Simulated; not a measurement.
Ag$_{2}$F (anti-CdI2 type, P-3m1) at seven volumes, the unnamed program at the PBE level (PAW), shape and atoms relaxed at each. One row is withheld.

```csv
V (Å³/atom),P (GPa)
14.110,?
14.575,5.51
15.040,2.48
15.505,0.00
15.970,-2.02
16.436,-3.62
16.901,-4.93
```

Fit the shown pressures and predict the withheld one.

P = (3/2)B₀(x^(7/2) − x^(5/2))[1 + (3/4)(B′ − 4)(x − 1)] with x = (V₀/V)^(2/3). Least squares on the six rows gives V₀ = 15.505 Å³/atom, B₀ = 74.1 GPa, B′ = 6.00. At V = 14.110, x = 1.0649 and P = 9.26 GPa. The run itself gave 9.25 GPa.

The first step of the workflow began from a Materials Project structure, measured or hypothetical; the Crystallography Open Database files this formula in space group No. 164, but the cells were not matched. Its standing as an ambient phase is unchecked. Symmetry was held in the PBE relaxation; of distortions, only those at the zone centre were tested. No spin polarisation was allowed.

Potentials: the later of the program's two PAW sets.
